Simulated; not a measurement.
K3Cd: what symmetry allows forces and stress to be

```
K Cd
1.0
     0.00000    4.61034    4.61034
     4.61034    0.00000    4.61034
     4.61034    4.61034    0.00000
K Cd
3 1
Cartesian
  2.3052 2.3052 2.3052
  7.0655 6.9155 6.9155
  4.6103 4.6103 4.6103
  0.0000 0.0000 0.0000
```

Theory: DFT PBEsol, scalar-relativistic, plane waves, PAW.

Cutoff 420 eV; k points 8×8×8 on the computed 4-atom cell (Γ-centred); Gaussian smearing, width 0.10 eV; no spin polarisation.

This distorted cell has space group Imm2, with 4 operations.

Task: Without a calculation: in which directions can each atom feel a force?

Result: A force must be left unchanged by every operation that keeps its atom in place, so it lies in the space that those operations leave fixed. Atoms that the group maps onto each other feel forces of one size.
| atom | site symmetry | operations at the site | equivalent to atom | allowed force (Cartesian) |
| --- | --- | --- | --- | --- |
| K1 | mm2 | 4 | 1 | along (1.00, 0.00, 0.00) |
| K2 | mm2 | 4 | 2 | along (1.00, 0.00, 0.00) |
| K3 | mm2 | 4 | 3 | along (1.00, 0.00, 0.00) |
| Cd4 | mm2 | 4 | 4 | along (1.00, 0.00, 0.00) |

That leaves 4 independent force components of 12, tied by 1 condition that the forces sum to zero, so 3 remain. A relaxation in this cell that keeps the symmetry moves the atoms in these directions alone.

Task: And the stress tensor?

Result: It must be invariant under the point group, which leaves 3 independent components: xz, xy vanish; yy = zz.

Task: Do the computed values obey this?

Result: Yes. Forces (eV/Å):
```
K1   0.035  0.000  0.000
K2  -0.119  0.000  0.000
K3   0.055  0.000  0.000
Cd4  0.029  0.000  0.000
```

Stress (GPa, compression positive, xx yy zz yz xz xy): -0.13 -0.13 -0.13 -0.12 0.00 0.00. The program imposes the same operations on density, forces and stress, so this confirms the analysis and is no independent test of the calculation.

The PBEsol single point behind this (4 atoms in its input) took 28 s (wall time) on one thread (processor not recorded). The program was a development build.
